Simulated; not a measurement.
Input file of a DFT run on RaOs2 with the program:

```yaml
crystal:
  lattice:
    - [-1.7852869199, 1.7852869199, 6.0040565487]
    - [1.7852869199, -1.7852869199, 6.0040565487]
    - [1.7852869199, 1.7852869199, -6.0040565487]
  atoms:
    - { symbol: Ra, position: [0.0, 0.0, 0.0] }
    - { symbol: Os, position: [0.2643690897, 0.2643690897, 0.0] }
    - { symbol: Os, position: [0.7356309103, 0.7356309103, 0.0] }
basis:
  ecutwfc: 600
  ecutrho_ratio: 5
kpoints:
  mp_grid: { grid: [14, 14, 14] }
hamiltonian:
  xc: pbe
scf:
  occupations: { method: gaussian, width: 0.05 }
output:
  forces: true
  stress: true
  eigenvalues: true
```

The cell came from substitution into a structure type; no database entry of this phase was matched, which doesn't show that none exists.

**Question.** What will the run give?

**Answer.** Pressure -1.7 GPa, gap on the mesh zero (metallic), largest force component 0.041 eV/Å (PBE, scalar-relativistic).

The output:

```
Pseudopotentials: kind: paw
Pseudopotential: Ra, paw, valence charge 20, recommended cutoff 540 eV (normal), Ra.paw
Pseudopotential: Os, paw, valence charge 16, recommended cutoff 420 eV (normal), Os.paw
Crystal: 3 atoms, lattice volume = 76.546 Å³
Basis set: ecut = 600 eV, 2527 PW (Γ), FFT grids on a1+a3, a2+a3, a3, exchange–correlation on 64×64×120 points (8 copies of the dense FFT grid, shifted against one another)
Bands: 32, of which v1, the nominal top of the filled ones, is band 26 counted from 1 (25 counted from 0)
Symmetry: 16 space group operations
Space group: I4/mmm (ITA 139), of the structure as read, at distance tolerance 4.2e-5 Å
k-points: 244 of 2744
Initial density: superposition of atomic densities (chi_scale 0.1, normalization cell, long waves kept (reshape's long-wave potential 0.02 eV rms))
Initial wavefunctions: pseudopotential atomic-orbital guess
Functional: x = pbe(κ = 0.804, μ = 0.21951), c = pbe(β = 0.06672)
```

SCF trace (energy estimate counted from the last row):
```tsv
iteration	ΔE (eV)	density residual (eV)
1	-14.096	1.31e2
2	-2.222	2.17e1
3	-0.115	3.47e-1
4	-0.011	6.96e-2
5	-3.2e-04	4.20e-3
6	-8.0e-06	5.06e-4
7	1.2e-05	3.55e-5
8	0.000	1.93e-6
9	0.000	7.73e-8
```

```
SCF 1 converged in 9 iterations: F = -38124.483177 eV  dr2 = 7.73e-8
SCF converged after 9 iterations
Free energy (F): -38124.483177 eV
E sigma→0 (E₀):  -38124.481273 eV
Entropy (-TS):   -0.003808 eV (-1.269 meV/atom)
Fermi energy:    16.036767 eV
--- Forces (eV/Å), atoms counted from 1 ---
  atom   1  Ra     0.00000000     0.00000000     0.00000000
  atom   2  Os     0.00000000     0.00000000     0.04089737
  atom   3  Os     0.00000000     0.00000000    -0.04089737
--- Stress (GPa, compression-positive) ---
       -2.119054       0.000000       0.000000
        0.000000      -2.119054       0.000000
        0.000000       0.000000      -0.899250
  P = ⅓ Tr σ = -1.7125 GPa (-17.125 kbar)
```

These numbers lack spin–orbit coupling.

Timing: of two timed runs behind this (PBE single point; inputs of 3 atoms), the shorter needed 34 s of wall time and the longer 3.1 min, on 2 threads (processor not recorded). The program was a development build.
